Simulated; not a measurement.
## MgSiP₃, settings compared

Run with:

```bash
dft run input.yaml --threads 1 --pin off --max-ram 2560MiB --backend cpu --events-out ev --progress --plain --runs-dir out
```

Input:

```yaml
crystal:
  lattice:
    - [2.762202, 4.784268, 0.0]
    - [-2.762202, 4.784268, 0.0]
    - [0.0, -3.189512, 5.22299]
  atoms:
    - { symbol: P, position: [0.5621, 0.9537, 0.7248] }
    - { symbol: P, position: [0.209, 0.5621, 0.7248] }
    - { symbol: P, position: [0.9537, 0.209, 0.7248] }
    - { symbol: P, position: [0.4379, 0.0463, 0.2752] }
    - { symbol: P, position: [0.791, 0.4379, 0.2752] }
    - { symbol: P, position: [0.0463, 0.791, 0.2752] }
    - { symbol: Mg, position: [0.3586, 0.3586, 0.0758] }
    - { symbol: Mg, position: [0.6414, 0.6414, 0.9242] }
    - { symbol: Si, position: [0.157, 0.157, 0.471] }
    - { symbol: Si, position: [0.843, 0.843, 0.529] }
  symmetry: { tolerance: 0.0003 }
kpoints:
  mp_grid: { grid: [4, 4, 4], shift: [0, 0, 0] }
magnetization:
  spin_polarized: false
scf:
  occupations: { method: gaussian, width: 0.2377 }
hamiltonian:
  pseudopotentials: { kind: paw }
  xc: pbe
basis:
  ecutwfc: 420
output:
  forces: true
  stress: true
  eigenvalues: true
```

Origin of the cell: a known structure type with other elements, at an estimated volume, so it need not be a known compound.

Output of this run (shortened):

```
SCF iter   1: F=—  HF=-9644.828461 eV  Δρ=3.57e-3  dr2=2.07e-2
SCF iter   2: F=—  HF=-9644.826623 eV  Δρ=2.02e-3  dr2=5.89e-3
SCF iter   3: F=—  HF=-9644.826073 eV  Δρ=5.64e-4  dr2=6.14e-4
SCF iter   4: F=—  HF=-9644.825908 eV  Δρ=2.23e-4  dr2=1.31e-4
SCF iter   5: F=—  HF=-9644.825885 eV  Δρ=6.86e-5  dr2=1.30e-5
SCF iter   6: F=—  HF=-9644.825950 eV  Δρ=2.59e-5  dr2=1.44e-6
SCF iter   7: F=—  HF=-9644.825950 eV  Δρ=7.35e-6  dr2=1.55e-7
SCF iter   8: F=-9644.825950 eV  HF=-9644.825950 eV  Δρ=1.63e-6  dr2=7.13e-9
SCF 1 converged in 8 iterations: F = -9644.825950 eV  dr2 = 7.13e-9
SCF converged after 8 iterations
Free energy (F): -9644.825950 eV
Harris-Foulkes:  -9644.825950 eV  (|F-HF|=4.20e-9)
Internal energy: -9644.648289 eV  (E = F + TS)
E sigma→0 (E₀):  -9644.737119 eV
Entropy (-TS):   -0.177661 eV (-17.766 meV/atom)
Fermi energy:    10.589732 eV
--- Per-component energies (eV) ---
  E_band       = -437.668453
  E_kinetic    = 717.039353
  E_local      = -3581.277168  (includes V_loc(G=0)·N_el)
  E_nonlocal   = 458.631093
  E_hartree    = 1317.177874
  E_xc         = -561.368744
  E_vxc        = -564.723393  (∫ρ·V_xc dr)
  E_paw        = -5026.560192  (= ΣΔE_a)
  E_vpaw       = -101.695752  (= ΣTr[D̂ρ^β])
  E_aug_tail   = 0.000022  (compensation charges beyond the density's cutoff)
  E_ewald      = -2968.290528
  E_smearing   = -0.177661  (= −TS)
  Σ components = -9644.825950   (vs F -9644.825950, Δ=0.00e0)
--- Forces (eV/Å), atoms counted from 1 ---
  atom   1  P      0.182137    -1.237845     2.244660
  atom   2  P      0.980936     0.776658     2.244660
  atom   3  P     -1.163074     0.461187     2.244660
[… 2 lines left out …]
  atom   6  P      1.163074    -0.461187    -2.244660
  atom   7  Mg    -0.000000     0.000000    -0.749594
  atom   8  Mg     0.000000    -0.000000     0.749594
  atom   9  Si     0.000000     0.000000     0.404139
  atom  10  Si     0.000000    -0.000000    -0.404139
  max |Σ_I F_I| component: 3.89e-16 eV/Å
--- Stress (GPa, compression-positive) ---
       50.766713       0.000000       0.000000
       -0.000000      50.766713       0.000000
        0.000000       0.000000      50.754525
  P = ⅓ Tr σ = 50.7627 GPa (507.627 kbar)
```

The same input was run again with these changes:

1. `scf.convergence.dr2_threshold` default → 1.0e-08
2. `scf.algorithm` default → direct_min
3. `basis.ecutrho_ratio` default → 12
4. `kpoints.mp_grid.grid` [4, 4, 4] → [0, 4, 4]; `scf.max_iter` default → 100

```tsv
run	end	SCF iterations	P (GPa)	max force component (eV/Å)	moment (μB)	ΔE(σ→0) (meV/atom)
base	converged	8	50.76	2.245	–	0
1	converged	8	50.76	2.245	–	0.00
2	converged	5	50.76	2.245	–	0.00
3	converged	8	50.76	2.245	–	0.00
4	input refused	0	–	–	–	–
```

Energies are compared only where functional, datasets, charge and starting cell are the same.

Caveats of the base run: the given cell is far from equilibrium, with atoms too close or a volume far off; the k mesh is coarse if the cell is a metal; wide smearing.

The base run ran for 8.5 s on 1 thread of Arm Neoverse N1 (shared host), peak memory 0.39 GiB, from the program's own first density.
